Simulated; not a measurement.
LuIn3:
```
LuIn3
1.0
    4.52056     0.00000     0.00000
    0.00000     4.52056     0.00000
    0.00000     0.00000     4.52056
Lu In
1 3
Direct
  0.00000   0.00000   0.00000
  0.00000   0.50000   0.50000
  0.50000   0.00000   0.50000
  0.50000   0.50000   0.00000
```

Relaxed with PBEsol. Special points in fractions of this cell's reciprocal vectors: Γ (0.000, 0.000, 0.000); X (0.000, 0.500, 0.000); M (0.500, 0.500, 0.000); R (0.500, 0.500, 0.500).

Q: List the band energies nearest the Fermi level at these points for the unnamed program at the PBEsol with spin–orbit coupling level (PAW).

A: In eV from the Fermi level; about four levels below and three above (degenerate sets whole), none deeper than 8.9 eV; points with the same levels are listed once.

```
k                    below                          above
-  -----------------------  -----------------------------
Γ  -1.74 -1.74 -1.74 -1.74  2.10 2.10 2.31 2.31 2.31 2.31
X  -1.12 -1.12 -0.98 -0.98            1.11 1.11 1.48 1.48
M  -0.34 -0.34 -0.29 -0.29            1.35 1.35 1.99 1.99
R  -2.62 -2.62 -2.62 -2.62  0.68 0.68 3.37 3.37 3.37 3.37
```

Space group Pm-3m (Cu3Au type). The workflow started from an entry of the Crystallography Open Database (COD). Its standing as an ambient phase is unchecked. Symmetry was held in the PBEsol relaxation; of distortions, only those at the zone centre were tested.

Potentials: the later of the program's two PAW sets.
